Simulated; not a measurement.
Problem. Volume from LDA minus that from PBEsol (% of the latter), each on its own relaxed cell (plane waves, PAW; no spin–orbit coupling, no Hubbard U), over 19 phases of the class «oxides of main-group metals» (taken broadly, with Si and Zn counted in): what sign and size do you expect?

Solution. Mean -3.6 %, median -3.7 %, mean absolute 3.6 %; eight in ten lie between -4.4 and -2.6 %, and 0 % are above zero.

Some cases that may be named, with their rank among the 19 from the lowest: SiO2, P4_12_12 (Si on 4a, O on 8b) -5.3 % (rank 2); Ca3GeO, anti-perovskite -4.1 % (rank 3); MgZnO2, R-3m (Mg on 3a, Zn on 3b, O on 6c) -3.7 % (rank 9); MgZn2O3, P-3m1 (Mg on 1a, Zn on 2d, O on 2d, O on 1b) -3.7 % (rank 10); SiO2, rutile -2.5 % (rank 18); Bi2TeO2, I4/mmm (Bi on 4e, Te on 2b, O on 4d) -2.5 % (rank 19).

The phases are those computed here (of each formula those with measured values and the lowest at some level), not a balanced benchmark, and neither functional is the truth. Pairs that end in unlike spin orders or unlike minima (c/a over 6 % apart, 30 % for weakly bound crystals), magnets with 4f shells, solids of gases and phases set aside for tests are left out.

Not the usual ambient phase (for SiO2 that is quartz): SiO2, rutile; SiO2, P4_12_12 (α-cristobalite). Standing as an ambient phase not checked: Ca3GeO, anti-perovskite; MgZn2O3, P-3m1 (Mg on 1a, Zn on 2d, O on 2d, O on 1b); MgZnO2, R-3m (Mg on 3a, Zn on 3b, O on 6c); Bi2TeO2, I4/mmm (Bi on 4e, Te on 2b, O on 4d). Perhaps ordered models of mixed-site phases: MgZn2O3, P-3m1 (Mg on 1a, Zn on 2d, O on 2d, O on 1b); MgZnO2, R-3m (Mg on 3a, Zn on 3b, O on 6c). All cells were relaxed under the symmetry of their starts (and spin orders); stability against distortions was not tested throughout. Spin–orbit coupling is left out wherever it is not named.

Potentials: the later of the program's two PAW sets.

The program is a plane-wave DFT code.
